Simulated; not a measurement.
A run. Input:

Input:
```yaml
crystal:
  lattice:
    - [3.9162322848, 0.0, 0.0]
    - [0.0, 3.9162322848, 0.0]
    - [0.0, 0.0, 3.9162322848]
  atoms:
    - { symbol: Hf, position: [0.0, 0.0, 0.0] }
    - { symbol: Rh, position: [0.5, 0.0, 0.5] }
    - { symbol: Rh, position: [0.0, 0.5, 0.5] }
    - { symbol: Rh, position: [0.5, 0.5, 0.0] }
kpoints:
  mp_grid: { grid: [11, 11, 11] }
  band_path:
    path:
      - [[0.0, 0.0, 0.0], [0.0, 0.5, 0.0], [0.5, 0.5, 0.0], [0.0, 0.0, 0.0], [0.5, 0.5, 0.5], [0.0, 0.5, 0.0]]  # Γ-X-M-Γ-R-X
      - [[0.5, 0.5, 0.5], [0.5, 0.5, 0.0]]  # R-M
    npoints: 18
hamiltonian:
  xc: r2scan
  pseudopotentials: { kind: paw }
scf:
  n_extra_bands: 8
  convergence: { dr2_threshold: 0.0000000001 }
  occupations: { method: gaussian, width: 0.1 }
checkpoint: { write: metal.run }
output:
  forces: true
  stress: true
  eigenvalues: true
  cutoff_correction: 700 eV
  dos:
    e_range: [-15.0, 12.0]
    de: 0.05
    nscf_kmesh: { grid: [16, 16, 16] }
    projected: { site_lists: { cell: [Hf, Rh] } }
```

Output (shortened):

```
Pseudopotential: Hf, paw, valence charge 26
Pseudopotential: Rh, paw, valence charge 17
Functional definition: r2SCAN
Crystal: 4 atoms, lattice volume = 60.063 Å³
Basis set: ecut = 500 eV, 1503 PW (Γ), exchange–correlation on 120×120×120 points (64 copies of the dense FFT grid, shifted against one another)
Bands: 47, of which v1, the nominal top of the filled ones, is band 39 counted from 1 (38 counted from 0)
Symmetry: 48 space group operations
Space group: Pm-3m (ITA 221), of the structure as read, at distance tolerance 3.9e-5 Å
k-points: 56 of 1331
SCF iter   1: F=—  HF=-34981.962655 eV  |F-HF|=—  |Δ(HF+E_count)|=         —  Δρ=1.37e-2  dr2=3.16e-2  dr2_τ=6.56e-2  ethr=1.77e-3  ⟨swp⟩=5.6  Hψ=8382  notcnv=0  defer=5
preconditioner: auto → Kerker (q_TF=auto, 2.844 Å⁻¹)
SCF iter   2: F=—  HF=-34982.007196 eV  |F-HF|=—  |Δ(HF+E_count)|=   4.45e-2  Δρ=8.37e-3  dr2=2.73e-2  dr2_τ=1.41e-3  ethr=4.10e-5  ⟨swp⟩=2.0  Hψ=5351  notcnv=0  defer=134
SCF iter   3: F=—  HF=-34982.004606 eV  |F-HF|=—  |Δ(HF+E_count)|=   2.59e-3  Δρ=4.80e-3  dr2=4.72e-3  dr2_τ=9.78e-4  ethr=3.55e-5  ⟨swp⟩=2.0  Hψ=3161  notcnv=0  defer=134
SCF iter   4: F=—  HF=-34982.005251 eV  |F-HF|=—  |Δ(HF+E_count)|=   6.45e-4  Δρ=1.23e-3  dr2=5.84e-4  dr2_τ=3.81e-5  ethr=6.13e-6  ⟨swp⟩=2.9  Hψ=4740  notcnv=0  defer=134
SCF iter   5: F=—  HF=-34982.005285 eV  |F-HF|=—  |Δ(HF+E_count)|=   3.43e-5  Δρ=2.53e-4  dr2=2.58e-5  dr2_τ=3.84e-6  ethr=7.58e-7  ⟨swp⟩=2.0  Hψ=3390  notcnv=0  defer=134
SCF iter   6: F=—  HF=-34982.005321 eV  |F-HF|=—  |Δ(HF+E_count)|=   3.51e-5  Δρ=1.50e-4  dr2=2.11e-5  dr2_τ=1.28e-6  ethr=3.35e-8  ⟨swp⟩=2.0  Hψ=4630  notcnv=0  defer=134
SCF iter   7: F=—  HF=-34982.005323 eV  |F-HF|=—  |Δ(HF+E_count)|=   2.32e-6  Δρ=2.50e-5  dr2=3.95e-7  dr2_τ=8.10e-9  ethr=2.74e-8  ⟨swp⟩=2.0  Hψ=3139  notcnv=0  defer=134
SCF iter   8: F=—  HF=-34982.005320 eV  |F-HF|=—  |Δ(HF+E_count)|=   2.82e-6  Δρ=7.03e-6  dr2=2.97e-8  dr2_τ=1.40e-9  ethr=5.13e-10  ⟨swp⟩=2.0  Hψ=4450  notcnv=0  defer=134
SCF iter  12: F=-34982.005320 eV  HF=-34982.005320 eV  |F-HF|=5.82e-11  |Δ(HF+E_count)|=  1.46e-11  Δρ=2.83e-7  dr2=6.12e-11  dr2_τ=3.84e-12  ethr=1.00e-12  ⟨swp⟩=8.5  Hψ=10321  notcnv=0
SCF 1 converged in 12 iterations: F = -34982.005320 eV  dr2 = 6.12e-11
NSCF: frozen V_eff on 110 k-points
NSCF: frozen V_eff on 165 k-points
SCF converged after 12 iterations
Free energy (F): -34982.005320 eV
Harris-Foulkes:  -34982.005320 eV  (|F-HF|=5.82e-11)
Internal energy: -34981.986881 eV  (E = F + TS)
E sigma→0 (E₀):  -34981.996100 eV
Entropy (-TS):   -0.018440 eV (-4.610 meV/atom)
Estimated correction to a cutoff of 700 eV: -0.004582 eV
Fermi energy:    22.284694 eV
--- Per-component energies (eV) ---
  E_band       = -185.693875
  E_kinetic    = 2148.289096
  E_local      = -9414.049677  (includes V_loc(G=0)·N_el)
  E_nonlocal   = -181.373284
  E_hartree    = 3914.505459
  E_xc         = -936.392331
  E_vxc        = -1240.212491  (∫ρ·V_xc dr)
  E_paw        = -17766.363908  (= ΣΔE_a)
  E_vpaw       = 593.702162  (= ΣTr[D̂ρ^β])
  E_aug_tail   = 0.001862  (compensation charges beyond the density's cutoff)
  E_vtau       = 78.937755  (kinetic-family band-sum trace: ∫τ·v_τ [+ j·A + Jᵃ·Aᵃ] dr)
  E_ewald      = -12745.815740
  E_core_change = -0.788356  (= ΣΔE_core)
  E_smearing   = -0.018440  (= −TS)
  E_closure    = 0.000000  (closes the sum)
  Σ components = -34982.005320   (vs F -34982.005320, Δ=0.00e0)
  [band-id]    e_kinetic+e_local+e_nonlocal+2·e_hartree+e_vxc+e_vpaw+e_augmentation_tail+e_vtau = -185.693659   (vs E_band -185.693875, Δ=2.16e-4)
--- Forces (eV/Å), atoms counted from 1 ---
  atom   1  Hf     0.00000000     0.00000000     0.00000000
  atom   2  Rh     0.00000000     0.00000000     0.00000000
  atom   3  Rh     0.00000000     0.00000000     0.00000000
  atom   4  Rh     0.00000000     0.00000000     0.00000000
  max |Σ_I F_I| component: 0.0 eV/Å
--- Stress (GPa, compression-positive) ---
       -0.000052       0.000000       0.000000
        0.000000      -0.000052       0.000000
        0.000000       0.000000      -0.000052
  P = ⅓ Tr σ = -0.0001 GPa (-0.001 kbar)
--- Band table (eV; the first three rows and the last of 56) ---
  k-point 0: bands = ["-58.1712", "-58.0852", "-58.0852", "-40.9882", "-25.4281", "-25.4281", "-25.4281", "-25.2024", "-25.2024", "-25.2024", "-25.0227", "-25.0227", "-25.0227", "-9.0067", "-9.0067", "-9.0067", "10.6028", "10.6028", "10.6028", "10.6079", …
  k-point 1: bands = ["-58.1697", "-58.0868", "-58.0852", "-40.9883", "-25.4234", "-25.4234", "-25.4205", "-25.2038", "-25.2038", "-25.2029", "-25.0308", "-25.0260", "-25.0260", "-9.0136", "-9.0080", "-9.0080", "10.6019", "10.6025", "10.6025", "10.6065", …
  k-point 2: bands = ["-58.1652", "-58.0912", "-58.0852", "-40.9883", "-25.4099", "-25.4099", "-25.3983", "-25.2082", "-25.2082", "-25.2042", "-25.0543", "-25.0351", "-25.0351", "-9.0321", "-9.0115", "-9.0115", "10.5995", "10.6016", "10.6016", "10.6029", …
  k-point 55: bands = ["-58.1146", "-58.1128", "-58.1128", "-40.9862", "-25.5096", "-25.4160", "-25.4157", "-25.4157", "-25.0697", "-25.0697", "-25.0684", "-25.0194", "-25.0194", "-9.0433", "-9.0409", "-9.0409", "10.6022", "10.6022", "10.6023", "10.6048", …
```

Cost: very roughly 80 core-seconds on shared cores.

The first step of the workflow began from a Materials Project structure, measured or hypothetical; the Crystallography Open Database files this formula in space group No. 221, but the cells were not matched. Whether it is the stable phase at ambient conditions was not checked. The r²SCAN relaxation kept the symmetry of its start; whether a distortion lowers the energy is not shown. No spin polarisation was allowed. Scalar-relativistic: spin–orbit coupling is off unless named, which matters more the heavier the elements.

Potentials: the later of the program's two PAW sets.

The program is a plane-wave DFT code.
